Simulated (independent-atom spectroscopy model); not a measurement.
Model calculation of the refractive index n = 1 − δ + i β from Henke atomic scattering factors, independent atoms; the tables cover 30 eV to 30 keV.

The intended calculation: K₂CrPCO₇, density 2.603 g/cm³, photon energy 6403.8 eV.

Problem. This was typed. What does the program do?

```yaml
formula: K2CrPCO7
density: 0.2603   # g/cm3
photon_energy: 6403.8   # eV
```

Solution. It runs and returns δ = 1.282e-06, β = 7.253e-08. The density was typed ten times too small, and δ and β scale with it. The sound input gives δ = 1.282e-05 and β = 7.253e-07.
